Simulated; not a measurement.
One geometry of NbP₂, one setting changed: functional

Method: plane-wave DFT with PAW. The atoms stay where they are, in a cell that isn't relaxed at these levels; pressure is positive in compression.

```yaml
crystal:
  lattice:
    - [4.44400, -1.65186, 0.00000]
    - [4.44400, 1.65186, 0.00000]
    - [-3.68224, 0.00000, 6.62289]
  atoms:
    - { symbol: Nb, position: [0.84015, 0.84015, 0.79883] }
    - { symbol: Nb, position: [0.15985, 0.15985, 0.20117] }
    - { symbol: P, position: [0.59729, 0.59729, 0.90152] }
    - { symbol: P, position: [0.40271, 0.40271, 0.09848] }
    - { symbol: P, position: [0.13268, 0.13268, 0.52639] }
    - { symbol: P, position: [0.86732, 0.86732, 0.47361] }
```

```
occupation rule : Gaussian smearing, 0.1 eV
spin treatment  : unpolarised
```

```csv
functional,mesh,cutoff (eV),gap on mesh (eV),P (GPa),largest force (eV/Å)
PBEsol,12×12×6,420,metal,-5.5,0.319
LDA,12×12×6,420,metal,-7.9,0.315
```

(1) What do the runs give for PBE, r2SCAN?

Results:

(1) They give:

| functional | mesh | cutoff (eV) | gap on mesh (eV) | P (GPa) | largest force (eV/Å) |
| --- | --- | --- | --- | --- | --- |
| PBE | 12×12×6 | 420 | metal | -0.7 | 0.225 |
| r2SCAN | 12×12×6 | 500 | metal | -1.2 | 0.102 |

Wall-clock times with 6 atoms in the input: PBE single point, 9.1 s; LDA single point, 9.3 s; r2SCAN single point, 21 s; PBEsol single point, 48 s. They ran on one thread of AMD EPYC 9R45 (Zen 5) or Arm Neoverse V2. The times give a sense of scale, and aren't a controlled comparison. The hosts were shared, so the times are rough. The program was a development build.
